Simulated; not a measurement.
Input:

Input:
```yaml
crystal:
  lattice:
    - [1.6544323169, -6.602616858, 0.0]
    - [1.6544323169, 6.602616858, 0.0]
    - [0.0, 0.0, 3.0429270373]
  atoms:
    - { symbol: Si, position: [0.7018919696, 0.2981080304, 0.75] }
    - { symbol: Si, position: [0.2981080304, 0.7018919696, 0.25] }
    - { symbol: B, position: [0.4685139396, 0.5314860604, 0.25] }
    - { symbol: B, position: [0.5314860604, 0.4685139396, 0.75] }
    - { symbol: Ti, position: [0.0937629509, 0.9062370491, 0.25] }
    - { symbol: Ti, position: [0.9062370491, 0.0937629509, 0.75] }
kpoints:
  mp_grid: { grid: [13, 13, 13] }
hamiltonian:
  xc: r2scan
  pseudopotentials: { kind: paw }
scf:
  occupations: { method: gaussian, width: 0.05 }
relax:
  f_tol: 0.002
  max_steps: 60
  cell: { stress_tol: 0.03 }
output: { eigenvalues: true }
```

Output (shortened):

```
basis.fft_grid_basis auto: the FFT boxes are laid along the combinations [[1, 1, 0], [0, 1, 0], [0, 0, 1]] of the cell's own vectors, 3.309, 6.807 and 3.043 Å …
Pseudopotential: Si, paw, valence charge 4
Pseudopotential: B, paw, valence charge 3
Pseudopotential: Ti, paw, valence charge 12
Functional definition: r2SCAN
Crystal: 6 atoms, lattice volume = 66.479 Å³
Basis set: ecut = 500 eV, 1697 PW (Γ), FFT grids on a1+a2, a2, a3, exchange–correlation on 100×200×96 points (64 copies of the dense FFT grid, shifted against one another)
Bands: 25, of which v1, the nominal top of the filled ones, is band 19 counted from 1 (18 counted from 0)
Symmetry: 8 space group operations
Space group: Cmcm (ITA 63), of the structure as read, at distance tolerance 4.1e-5 Å
k-points: 343 of 2197
SCF 1 converged in 7 iterations: F = -6604.069751 eV  dr2 = 1.07e-8
relax step   1: F+E_penalty+E_count = -6604.06975064 eV  Δ(F+E_penalty+E_count) = +0.000e0 eV  max|allowed force component| = 3.884e-2 eV/Å  Δτ_max = 0.0000 Å  P = +0.109 GPa  Ω = 66.479 Å³  (7 SCF iters, dr2 threshold 1.00e-7 eV, accepted)
Crystal: 6 atoms, lattice volume = 66.479 Å³
Basis set: ecut = 500 eV, 1689 PW (Γ), FFT grids on a1+a2, a2, a3, exchange–correlation on 100×200×96 points (64 copies of the dense FFT grid, shifted against one another)
SCF 2 converged in 6 iterations: F = -6604.070725 eV  dr2 = 2.47e-8
relax step   2: F+E_penalty+E_count = -6604.07072491 eV  Δ(F+E_penalty+E_count) = -9.743e-4 eV  max|allowed force component| = 3.691e-2 eV/Å  Δτ_max = 0.0038 Å  P = +0.090 GPa  Ω = 66.479 Å³  energy of the carried Pulay correction = +2.257e-7 eV  (6 SCF …
Crystal: 6 atoms, lattice volume = 66.501 Å³
SCF 3 converged in 6 iterations: F = -6604.070859 eV  dr2 = 1.74e-9
relax step   3: F+E_penalty+E_count = -6604.07085864 eV  Δ(F+E_penalty+E_count) = -1.337e-4 eV  max|allowed force component| = 2.299e-2 eV/Å  Δτ_max = 0.0016 Å  P = +0.026 GPa  Ω = 66.501 Å³  energy of the carried Pulay correction = -6.335e-6 eV  (6 SCF …
Crystal: 6 atoms, lattice volume = 66.512 Å³
SCF 4 converged in 5 iterations: F = -6604.070906 eV  dr2 = 6.89e-9
relax step   4: F+E_penalty+E_count = -6604.07090563 eV  Δ(F+E_penalty+E_count) = -4.699e-5 eV  max|allowed force component| = 1.219e-2 eV/Å  Δτ_max = 0.0009 Å  P = -0.022 GPa  Ω = 66.512 Å³  energy of the carried Pulay correction = -9.586e-6 eV  (5 SCF …
Crystal: 6 atoms, lattice volume = 66.470 Å³
SCF 5 converged in 6 iterations: F = -6604.070916 eV  dr2 = 7.42e-10
relax step   5: F+E_penalty+E_count = -6604.07091590 eV  Δ(F+E_penalty+E_count) = -1.027e-5 eV  max|allowed force component| = 1.157e-2 eV/Å  Δτ_max = 0.0013 Å  P = +0.078 GPa  Ω = 66.470 Å³  energy of the carried Pulay correction = +2.893e-6 eV  (6 SCF …
Crystal: 6 atoms, lattice volume = 66.496 Å³
SCF 6 converged in 7 iterations: F = -6604.070928 eV  dr2 = 1.40e-11
relax step   6: F+E_penalty+E_count = -6604.07092798 eV  Δ(F+E_penalty+E_count) = -2.234e-5 eV  max|allowed force component| = 8.758e-4 eV/Å  Δτ_max = 0.0010 Å  P = +0.006 GPa  Ω = 66.496 Å³  energy of the carried Pulay correction = -4.771e-6 eV  (7 SCF iters, accepted)
Crystal: 6 atoms, lattice volume = 66.496 Å³
SCF 7 converged in 4 iterations: F = -6604.070935 eV  dr2 = 1.35e-11
relax step   7: F+E_penalty+E_count = -6604.07093482 eV  Δ(F+E_penalty+E_count) = -6.841e-6 eV  max|allowed force component| = 8.834e-4 eV/Å  Δτ_max = 0.0000 Å  P = +0.006 GPa  Ω = 66.496 Å³  stress off target by 1.41e-2 GPa  SCF on the basis re-selected at …
SCF converged after 4 iterations
Stability not checked: this state was not tested for a lower state beside it, because too few of the mixer's solves of this state at the end of the SCF gave a …
Free energy (F): -6604.070935 eV
Harris-Foulkes:  -6604.070935 eV  (|F-HF|=2.73e-12)
Internal energy: -6604.067905 eV  (E = F + TS)
E sigma→0 (E₀):  -6604.069420 eV
Entropy (-TS):   -0.003030 eV (-0.505 meV/atom)
Fermi energy:    13.837393 eV
--- Per-component energies (eV) ---
  E_band       = -226.474576
  E_kinetic    = 736.437929
  E_local      = -2034.778156  (includes V_loc(G=0)·N_el)
  E_nonlocal   = 82.874694
  E_hartree    = 896.046814
  E_xc         = -358.692865
  E_vxc        = -458.530853  (∫ρ·V_xc dr)
  E_paw        = -3312.611196  (= ΣΔE_a)
  E_vpaw       = -371.245487  (= ΣTr[D̂ρ^β])
  E_aug_tail   = 0.000192  (compensation charges beyond the density's cutoff)
  E_vtau       = 26.673612  (kinetic-family band-sum trace: ∫τ·v_τ [+ j·A + Jᵃ·Aᵃ] dr)
  E_ewald      = -2612.648652
  E_core_change = -0.696664  (= ΣΔE_core)
  E_smearing   = -0.003030  (= −TS)
  E_closure    =  0.000000  (closes the sum)
  Σ components = -6604.070935   (vs F -6604.070935, Δ=0.00e0)
--- Forces (eV/Å), atoms counted from 1 ---
  atom   1  Si     0.00000000     0.00061143     0.00000000
  atom   2  Si     0.00000000    -0.00061143     0.00000000
  atom   3  B      0.00000000    -0.00088338     0.00000000
  atom   4  B      0.00000000     0.00088338     0.00000000
  atom   5  Ti     0.00000000    -0.00073422     0.00000000
  atom   6  Ti     0.00000000     0.00073422     0.00000000
  max |Σ_I F_I| component: 3.47e-18 eV/Å
--- Stress (GPa, compression-positive) ---
        0.014126       0.000000       0.000000
        0.000000      -0.006954       0.000000
        0.000000       0.000000       0.009785
  P = ⅓ Tr σ = 0.0057 GPa (0.057 kbar)
--- Band table (eV; the first three rows and the last of 343) ---
  k-point 0: bands = ["-44.9121", "-44.8673", "-20.3092", "-20.1641", "-20.1096", "-20.0233", "-20.0178", "-19.9459", "-0.0174", "2.6048", "4.2591", "10.5163", "10.8888", "11.0066", "11.8649", "12.2130", "12.2911", "12.6443", "13.9286", "15.8933", "15.9214", …
  k-point 1: bands = ["-44.9100", "-44.8664", "-20.3048", "-20.1615", "-20.1086", "-20.0552", "-20.0027", "-19.9612", "0.0798", "2.6772", "4.3523", "10.3899", "10.5364", "10.9161", "12.0321", "12.2485", "12.2850", "12.6663", "13.7048", "15.4636", "15.6777", …
  k-point 2: bands = ["-44.9040", "-44.8642", "-20.2931", "-20.1541", "-20.1067", "-20.1058", "-20.0024", "-19.9985", "0.3689", "2.8936", "4.6240", "9.3172", "10.5676", "10.9906", "11.4161", "12.1425", "12.3270", "12.6915", "13.9988", "15.0240", "15.2007", …
  k-point 342: bands = ["-44.8668", "-44.8614", "-20.3116", "-20.3103", "-20.1084", "-20.1017", "-20.0830", "-20.0597", "3.7969", "4.0256", "4.8644", "5.0481", "9.3734", "9.6735", "11.3875", "11.5330", "11.5728", "11.8613", "14.2157", "14.8528", "15.4142", …
--- Relaxed structure (6 steps of the walk, 5 accepted, 1 SCFs on fresh bases) ---
  F+E_penalty+E_count = -6604.07093482 eV   max|allowed force component| = 8.834e-4 eV/Å   (the final SCF, on the basis selected at the relaxed cell)
  cell:  # Å, volume = 66.4955 Å³
    - [1.6489783181001652, -6.599863710866354, 0.0]
    - [1.6489783181001652, 6.599863710866354, 0.0]
    - [0.0, 0.0, 3.0550095122604666]
  atoms:
    - { symbol: Si, position: [0.7018597310437626, 0.2981402689562374, 0.7500000000000002] }
    - { symbol: Si, position: [0.2981402689562374, 0.7018597310437626, 0.25000000000000006] }
    - { symbol: B, position: [0.46842695677572316, 0.5315730432242768, 0.25000000000000006] }
    - { symbol: B, position: [0.5315730432242768, 0.46842695677572316, 0.7500000000000002] }
    - { symbol: Ti, position: [0.09390020444227987, 0.9060997955577201, 0.25000000000000006] }
    - { symbol: Ti, position: [0.9060997955577201, 0.09390020444227987, 0.7500000000000002] }
```

Cost: around 13 core-minutes (rough) on shared cores.

The start of the workflow was typed in or built on a structure type; neither database checked (COD, Materials Project) lists it. Its standing as an ambient phase is unchecked. Symmetry was held in the r²SCAN relaxation; whether a distortion lowers the energy is not shown. No spin polarisation was allowed.

Potentials: the later of the program's two PAW sets.

The program is a plane-wave DFT code.
